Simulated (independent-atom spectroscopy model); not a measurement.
# Cs₂TlRuF₆: ion backscattering

Material: Cs₂TlRuF₆, density 5.39 g/cm³ (from a DFT-relaxed cell). Calculated for a thin film: kinematic factor at the mean atomic weight, Rutherford cross section in the laboratory frame with L'Ecuyer screening, area = atoms × cross section. Energy loss, isotope splitting and nuclear resonances are left out, resolution is ideal, and atoms about as light as the ion give no peak.

Conditions: 0.1 MeV ¹H ions, scattering angle 160°.

```tsv
energy (keV)	assignment	relative intensity	kinematic factor	cross section (b/sr)
81.4	F	8.8	0.8139	11.0
96.2	Ru	32.9	0.9621	246
97.1	Cs	99.9	0.9710	374
98.1	Tl	100.0	0.9811	748
```

Q: How do the shares of the listed intensity compare with the atomic fractions?

A: Tl: 41.4 % of the intensity, 10.0 % of the atoms; Cs: 41.4 % of the intensity, 20.0 % of the atoms; Ru: 13.6 % of the intensity, 10.0 % of the atoms; F: 3.6 % of the intensity, 60.0 % of the atoms. The Rutherford cross section grows roughly as Z².
